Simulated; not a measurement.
FrI in the rocksalt structure

Computed with an electronic-structure code (plane waves, PAW, 600 eV cutoff): r²SCAN, scalar-relativistic, no spin polarisation, Γ-centred 6×6×6 mesh, 0.05 eV Gaussian smearing. The datasets are the program's generated set soft_2.

```cif
data_structure
_symmetry_space_group_name_H-M 'Fm-3m'
_symmetry_Int_Tables_number 225
_cell_length_a 7.9410
_cell_length_b 7.9410
_cell_length_c 7.9410
_cell_angle_alpha 90.000
_cell_angle_beta 90.000
_cell_angle_gamma 90.000
_cell_volume 500.76
loop_
_atom_site_label
_atom_site_type_symbol
_atom_site_symmetry_multiplicity
_atom_site_Wyckoff_symbol
_atom_site_fract_x
_atom_site_fract_y
_atom_site_fract_z
_atom_site_occupancy
Fr1 Fr 4 b 0.50000 0.00000 0.00000 1
I1 I 4 a 0.00000 0.00000 0.00000 1
```

This is a trial structure made by placing the elements on a prototype's sites, so it needn't be the stable form.

The cell above was scaled in volume, its shape and atoms being fixed by the lattice's symmetry. Energies are counted from the cell above.

The cell is relaxed to zero pressure at this level.

| V (Å³/atom) | ΔE (meV/atom) | P from the stress (GPa) |
| --- | --- | --- |
| 60.091 | 3.19 | 0.42 |
| 61.343 | 0.77 | 0.20 |
| 62.595 | 0.00 | 0.00 |
| 63.847 | 0.68 | -0.17 |
| 65.099 | 2.65 | -0.33 |
| 66.976 | 7.68 | -0.52 |

Question: Do the energies and the pressures agree? Compare −ΔE/ΔV between neighbouring points (1 meV/Å³ = 0.1602 GPa) with the mean of their pressures.

Answer: 
| interval (Å³/atom) | −ΔE/ΔV (GPa) | mean P (GPa) |
| --- | --- | --- |
| 60.09 to 61.34 | 0.3 | 0.3 |
| 61.34 to 62.59 | 0.1 | 0.1 |
| 62.59 to 63.85 | -0.1 | -0.1 |
| 63.85 to 65.10 | -0.3 | -0.2 |
| 65.10 to 66.98 | -0.4 | -0.4 |
They differ by 0.00 GPa at most.

Question: What do the two routes give for V0, B0 and B0′?

Answer: A third-order Birch–Murnaghan fit of the energies: V0 = 62.61 Å³/atom, B0 = 9.3 GPa, B0′ = 5.3. A polynomial of P in ln V, with B = −dP/d ln V at P = 0: V0 = 62.61 Å³/atom, B0 = 9.3 GPa, B0′ = 5.3.

B0·V0 = 9.3 GPa × 62.61 Å³ = 3.63 eV/atom sets the scale: near the minimum ΔE ≈ ½ B0 V0 x², with x = V/V0 − 1, and a pressure of 0.09 GPa squeezes the volume by about 1 %. At the ends of the curve: x = −4.0 % predicts 2.9 meV/atom and the run gives 3.2; x = +7.0 % predicts 8.8 meV/atom and the run gives 7.7. The lopsidedness is anharmonic: atoms resist being pushed together more than being pulled apart.

 Scalar-relativistic only: spin–orbit splittings of the heavy atoms' levels are missing.

Run times: 6 of the runs behind this (r2SCAN single point; inputs of 2 atoms) took 7.8 to 26 s of wall time each (median 9.8 s), on 2 threads (processor not recorded). The program was a development build.
